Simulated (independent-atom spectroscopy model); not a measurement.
Photoelectron survey of CoTeMoO₆

Material: CoTeMoO₆, density 5.016 g/cm³ (from a DFT-relaxed cell). Peak areas are calculated for a homogeneous solid (computed cross sections, dipole angular factors, TPP-2M paths, tabulated binding energies of the elements, no chemical shifts). The TPP-2M gap parameter is set to 0, which shortens the paths if the solid is an insulator. At this photon energy non-dipole terms are ignored and TPP-2M is extrapolated. Listed are full shells bound by more than 14 eV, with kinetic energy above 150 eV and area above 1 % of the strongest (a doublet is listed only if both partners pass the cuts on binding and kinetic energy, and then whole if its stronger partner passes 1 %); Auger lines and the 2s levels of N, O and F are left out, and shallow levels are bands in real solids.

Conditions: photon energy 5414.7 eV, 54.7° between source and analyser.

```
binding energy (eV)  assignment  relative intensity
               35.5    Mo 4p3/2                 3.0
               37.6    Mo 4p1/2                 1.7
               40.4    Te 4d5/2                 3.3
               41.9    Te 4d3/2                 2.4
               58.9    Co 3p3/2                 2.4
               59.9    Co 3p1/2                 1.3
               63.2       Mo 4s                 2.8
              101.0       Co 3s                 4.0
              103.3       Te 4p                14.7
              169.4       Te 4s                 6.1
              227.9    Mo 3d5/2                 4.9
              231.1    Mo 3d3/2                 3.4
              394.0    Mo 3p3/2                20.2
              411.6    Mo 3p1/2                11.1
              506.3       Mo 3s                14.9
              532.0        O 1s                28.8
              573.0    Te 3d5/2                20.3
              583.4    Te 3d3/2                14.5
              778.1    Co 2p3/2                17.3
              793.2    Co 2p1/2                 9.2
              820.8    Te 3p3/2                45.0
              870.8    Te 3p1/2                24.7
              925.1       Co 2s                24.0
             1006.0       Te 3s                24.4
             2520.0    Mo 2p3/2                92.5
             2625.0    Mo 2p1/2                49.7
             2866.0       Mo 2s                46.1
             4341.0    Te 2p3/2               100.0
             4612.0    Te 2p1/2                44.9
             4939.0       Te 2s                19.0
```

Q: How do the shares of the listed intensity compare with the atomic fractions?

A: Te: 48.6 % of the intensity, 11.1 % of the atoms; Mo: 38.1 % of the intensity, 11.1 % of the atoms; Co: 8.9 % of the intensity, 11.1 % of the atoms; O: 4.4 % of the intensity, 66.7 % of the atoms. Subshell cross sections and mean free paths differ from peak to peak.
